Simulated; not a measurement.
# Al₂Cu and its competing phases

Level of theory: DFT PBE, scalar-relativistic, plane waves, PAW. Settings: cutoff 420 eV, Γ-centred meshes spaced at most about 0.3 Å⁻¹, and about 0.25 Å⁻¹ or finer for metals (2π included), Gaussian smearing. No spin polarisation.

The zero of energy is the elements' standard structures at the same level; no fitted shifts are applied.

All energies are static (0 K, no zero-point motion).

The competitors are the elements and 6 reference phases of this chemical system (from databases or known types: Al2Cu, Al3Cu, Al3Cu2, Al4Cu9, AlCu, AlCu3), relaxed at the same level; other known phases may be missing.

The candidate was reached from: Al and Cu ordered on hcp sites.

```cif
data_structure
_symmetry_space_group_name_H-M 'P-62m'
_symmetry_Int_Tables_number 189
_cell_length_a 4.8295
_cell_length_b 4.8295
_cell_length_c 4.3881
_cell_angle_alpha 90.000
_cell_angle_beta 90.000
_cell_angle_gamma 120.000
_cell_volume 88.64
loop_
_atom_site_label
_atom_site_type_symbol
_atom_site_symmetry_multiplicity
_atom_site_Wyckoff_symbol
_atom_site_fract_x
_atom_site_fract_y
_atom_site_fract_z
_atom_site_occupancy
Al1 Al 1 a 0.00000 0.00000 0.00000 1
Al2 Al 3 g 0.00000 0.34634 0.50000 1
Cu1 Cu 2 c 0.66667 0.33333 0.00000 1
```

Question: Is it stable, and against what?

Answer: Not the lowest form: another structure of the same formula lies lower. Its formation energy is -0.016 eV/atom. The lowest competing phase at this composition is this:

| phase | space group | source | share of atoms | ΔE_f (eV/atom) |
| --- | --- | --- | --- | --- |
| Al2Cu | Fm-3m (No. 225) | Materials Project | 1.0000 | -0.185 |

The candidate lies 169 meV/atom above this phase. The candidate matches no cell in the subsets of the Crystallography Open Database and the Materials Project at hand. It is metastable at best. Whether it is a true minimum wasn't tested by phonons. The Crystallography Open Database lists this formula in another space group (No. 140).
